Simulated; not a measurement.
The cell whose phonons are given is a generated cell of SiNi: the first start was made by placing the elements on the sites of a structure type, and the end was not matched to a known phase here, so it may be hypothetical. Known forms of SiNi include space group No. 62.

Phonons of a relaxed structure of SiNi by density-functional perturbation theory (low response-accuracy setting, no LO–TO term) at Γ and zone-boundary points with q components 0 or ½ of the primitive reciprocal vectors. The numbers are results of PBEsol (plane waves to 420 eV, PAW, scalar-relativistic), not measurements. Γ-centred k-mesh 18×18×18, Fermi–Dirac smearing 0.05 eV. The values are rounded to 5 cm⁻¹; in metals and narrow-gap cells they move by 10 % and more with mesh and smearing.

```
CELL_PARAMETERS angstrom
     -1.31764     1.31764     6.83936
      1.31764    -1.31764     6.83936
      1.31764     1.31764    -6.83936
ATOMIC_POSITIONS crystal
  Ni 0.01082 0.01082 0.00000
  Ni 0.76082 0.26082 0.50000
  Si 0.40518 0.40518 0.00000
  Si 0.15518 0.65518 0.50000
```

Space group I4₁md (No. 109).

Problem. Is this structure dynamically stable at those wavevectors?

Solution. No instability shows at these points (nothing beyond 15i cm⁻¹, the threshold used here). Other wavevectors were not sampled, so this does not prove stability.

Problem. Give the phonon wavenumbers.

Solution. 
| q | wavenumbers (cm⁻¹; i marks imaginary) |
|---|---|
| Γ | 0 (×3), 85 (×2), 215, 225 (×2), 255 (×2), 360, 365 |
| N (½, 0, 0) | 100, 130, 135, 150, 180, 210, 220, 245, 330, 350, 355, 375 |
| X (½, ½, 0) | 160 (×2), 180 (×2), 205 (×2), 315 (×2), 345 (×2), 350 (×2) |
| M (½, ½, ½) | 25 (×2), 80 (×2), 155 (×2), 225 (×2), 255 (×2), 360 (×2) |

No spin polarisation in the result. A magnetic state may lie lower.
